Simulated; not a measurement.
Input:

TaAl (rock salt, Fm-3m), a = b = c = 5.2312 Å, α = β = γ = 90.00°; the cell used has 2 atoms.

This is the PBEsol-relaxed structure.

Question: All from DFT-PBEsol with PAW potentials, unless another level is named. Estimate the bulk modulus (Birch–Murnaghan fit).

Answer: 130 GPa.

Question: And the highest zone-centre frequency?

Answer: 381 cm⁻¹.

Question: Give the elastic constants (relaxed ions, GPa).

Answer: C11 = 352, C12 = 19.4, C44 = -4.4.

The start of the workflow was typed in or built on a structure type; neither database checked (COD, Materials Project) lists it. Whether it is the stable phase at ambient conditions was not checked. The PBEsol relaxation kept the symmetry of its start. At this level the phase is mechanically unstable. The run is not spin-polarised. Its formation energy is positive at this level, so the cell may be metastable or incomplete. As this level gives no gap, shear constants depend on the k-mesh and smearing (Fermi–Dirac, 0.1 eV here). As this level gives no gap, phonon frequencies hold no LO–TO term and depend on the k-mesh and smearing (Fermi–Dirac, 0.1 eV here). Spin–orbit coupling is left out wherever it is not named.

Potentials: the earlier of the program's two PAW sets. The files were generated under PBE; for other functionals the program regenerates the frozen cores, and for LDA and PBEsol the local potential too.
